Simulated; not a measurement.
ZrN (rock salt)

```yaml
crystal:
  lattice:
    - [0.00000, 4.59522, 4.59522]
    - [2.29761, 2.29761, 4.59522]
    - [2.29761, 2.29761, 0.00000]
  atoms:
    - { symbol: N, position: [0.00000, 0.00000, 0.00000] }
    - { symbol: N, position: [0.50000, 0.00000, 0.00000] }
    - { symbol: Zr, position: [0.00000, 0.50000, 0.50000] }
    - { symbol: Zr, position: [0.50000, 0.50000, 0.50000] }
```

The atoms are displaced by Q × the pattern below (from a DFPT mode at X = (0.5, 0.5, 0.0), largest move 1; Q in Å), at fixed cell. It is one choice among 2 degenerate patterns. (q is in reciprocal vectors of the primitive cell; the cell shown is doubled to hold the pattern.)

| atom | x | y | z |
|---|---|---|---|
| N1 | 0.000 | -0.520 | 0.000 |
| N2 | 0.000 | 0.520 | 0.000 |
| Zr3 | 0.000 | 1.000 | 0.000 |
| Zr4 | 0.000 | -1.000 | 0.000 |

These are PBE (plane waves to 420 eV, PAW, scalar-relativistic) values and carry that method's errors. k mesh 17×17×17 (Γ-centred), Fermi-Dirac smearing 0.05 eV. Energies are smeared free energies. With partly filled bands, energies and forces of such displacements shift with the k mesh and the smearing. The PAW data are the program's earlier set. ZrN is run without spin polarisation. ZrN was relaxed with its symmetry unable to fall. The zero of ΔE is the undisplaced structure.

### Question
Predict the ΔE (meV/cell) at Q (Å) = -0.180, -0.150, -0.090, 0.030, 0.090, 0.180.

### Answer
| Q (Å) | ΔE (meV/cell) |
|---|---|
| -0.180 | 432 |
| -0.150 | 300 |
| -0.090 | 108 |
| 0.030 | 12 |
| 0.090 | 108 |
| 0.180 | 432 |

(A displaced cell: forces are minus the slopes of the energy, force constants its curvatures, and phonons follow from these.)
